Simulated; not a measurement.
The runs began from a structure in Materials Project; this end point is another cell, not compared with measured phases.

The end point of a relaxation of TiCo. The numbers are results of PBE (plane waves to 420 eV, PAW, scalar-relativistic), not measurements.

```cif
data_Co2Ti2
_chemical_formula_sum 'Ti2 Co2'
_space_group_name_H-M_alt 'P 1'
_space_group_IT_number 1
_cell_length_a 3.03338
_cell_length_b 3.03338
_cell_length_c 5.93225
_cell_angle_alpha 90.000
_cell_angle_beta 90.000
_cell_angle_gamma 90.000
loop_
_space_group_symop_operation_xyz
  'x, y, z'
loop_
_atom_site_label
_atom_site_type_symbol
_atom_site_fract_x
_atom_site_fract_y
_atom_site_fract_z
_atom_site_occupancy
Ti1 Ti 0.50000 0.00000 0.84490 1
Co1 Co 0.50000 0.00000 0.37503 1
Ti2 Ti 0.00000 0.50000 0.15510 1
Co2 Co 0.00000 0.50000 0.62497 1
```

Problem. Find the space group and the Wyckoff positions (tolerance 0.01 Å).

Solution. Space group P4/nmm, origin choice 1 (No. 129); a = b = 3.033 Å, c = 5.932 Å, α = β = γ = 90.00°

```csv
atom,site,symmetry,x,y,z
Ti,2c,4mm,0.0000,0.5000,0.1551
Co,2c,4mm,0.5000,0.0000,0.3750
```

This is the AFLOW prototype AB_tP4_129_c_c (B11, as in TiCu).

Problem. Give the shortest distances between elements (the closest pairs, up to four, under 3.6 Å).

Solution. Co–Ti 2.51 Å; Co–Co 2.61 Å; Ti–Ti 2.83 Å.

| Item | Result |
|---|---|
| Volume per atom | 13.65 Å³ |
| Band gap | zero (metallic) |
| Density of states at the Fermi level | about 0.95 states/eV/atom (0.05 eV Fermi–Dirac broadening, 15×15×8 k-mesh) |
| Magnetic moment | net 0.59 μB/atom, ferromagnetic |

Spin state reached: ferromagnetic (net 0.59 μB/atom), from parallel starting moments; other spin orders were not run from this start.

The run could not lose the symmetry of its start.

It was reached from a disturbed copy of a Pm-3m (No. 221) cell (CsCl type), against which it lies +0.24 eV/atom.
